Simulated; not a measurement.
AgW:
```
CELL_PARAMETERS angstrom
      0.00000     2.65084     2.65084
      2.65084     0.00000     2.65084
      2.65084     2.65084     0.00000
ATOMIC_POSITIONS crystal
  Ag 0.00000 0.00000 0.00000
  W  0.50000 0.50000 0.50000
```

Relaxed with r²SCAN. Special points in fractions of this cell's reciprocal vectors: Γ (0.000, 0.000, 0.000); X (0.500, 0.000, 0.500); U (0.625, 0.250, 0.625); K (0.375, 0.375, 0.750); L (0.500, 0.500, 0.500); W (0.500, 0.250, 0.750).

**Question.** List the band energies nearest the Fermi level at these points for plane-wave PAW r²SCAN with spin–orbit coupling.

**Answer.** In eV from the Fermi level; about four levels below and three above (degenerate sets whole), none deeper than 8.9 eV; points with the same levels are listed once.

| k | below | above |
|---|---|---|
| Γ | -6.27 -6.27 -6.27 -6.27 -6.01 -6.01 | 0.57 0.57 0.57 0.57 |
| X | -4.47 -4.47 -1.24 -1.24 | 0.16 0.16 1.23 1.23 |
| U | -1.28 -1.28 -0.96 -0.96 | 0.04 0.04 1.15 1.15 |
| L | -1.78 -1.78 -1.50 -1.50 | 0.67 0.67 0.96 0.96 |
| W | -0.88 -0.88 -0.81 -0.81 | 1.40 1.40 2.96 2.96 |

Space group Fm-3m (rock salt). The start of the workflow was typed in or built on a structure type; neither database checked (COD, Materials Project) lists it. Its standing as an ambient phase is unchecked. The cell was relaxed with r²SCAN under the symmetry of its start. In r²SCAN without spin–orbit coupling the phase is mechanically unstable: its shear constant C44 comes out negative (about -17 GPa on a 19×19×19 mesh; such constants are sensitive to mesh and smearing in metals). No spin polarisation was allowed. Its formation energy is positive in r²SCAN, so the cell is a hypothetical one.

Potentials: the earlier of the program's two PAW sets.
